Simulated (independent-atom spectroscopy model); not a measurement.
**X-ray reflectivity of Zr / SiC / Be / InSb / Al₂O₃**

Model calculation of the specular X-ray reflectivity by Parratt recursion with Névot-Croce roughness and Henke factors; no beam divergence or background; θ is the grazing angle of incidence, not 2θ. Photon energy 10000 eV; layers from the top.

| layer | density (g/cm³) | thickness (nm) | roughness of its top (nm) |
| --- | --- | --- | --- |
| Zr | 6.41 | 28.1 | 0.98 |
| SiC | 3.2 | 17.1 | 0.49 |
| Be | 1.73 | 2 | 0.67 |
| InSb | 5.55 | 4.58 | 0.67 |
| Al₂O₃ | 3.95 | substrate | 0.92 |

```
θ (°)  log₁₀ R
 0.07    -0.01
 0.09    -0.01
 0.11    -0.02
 0.13    -0.02
 0.15    -0.02
 0.17    -0.03
 0.19    -0.03
 0.21    -0.04
 0.23    -0.06
 0.25    -0.08
 0.27    -0.16
 0.29    -0.54
 0.31    -1.33
 0.33    -0.79
 0.35    -1.11
 0.37    -2.39
 0.39    -1.42
 0.41    -1.76
 0.43    -1.83
 0.45    -1.70
 0.47    -2.65
 0.49    -2.17
 0.51    -1.73
 0.53    -2.06
 0.55    -3.93
 0.57    -2.56
 0.59    -2.71
 0.61    -3.72
 0.63    -2.45
 0.65    -2.34
 0.67    -2.87
 0.69    -3.51
 0.71    -2.81
 0.73    -2.90
 0.75    -3.73
 0.77    -3.53
 0.79    -3.27
 0.81    -3.81
 0.83    -3.83
 0.85    -3.16
 0.87    -3.12
 0.89    -3.56
 0.91    -4.66
 0.93    -3.99
 0.95    -4.11
 0.97    -5.56
 0.99    -3.97
 1.01    -3.68
 1.03    -3.88
 1.05    -4.19
```

The reflectivity stays below one half from 0.29° on. Away from its ends the grid shows 11 minima deeper than 0.02 in log₁₀ R, and log₁₀ R is -4.2 at 1.05°. Above the critical angle this step would barely resolve the fastest fringes.
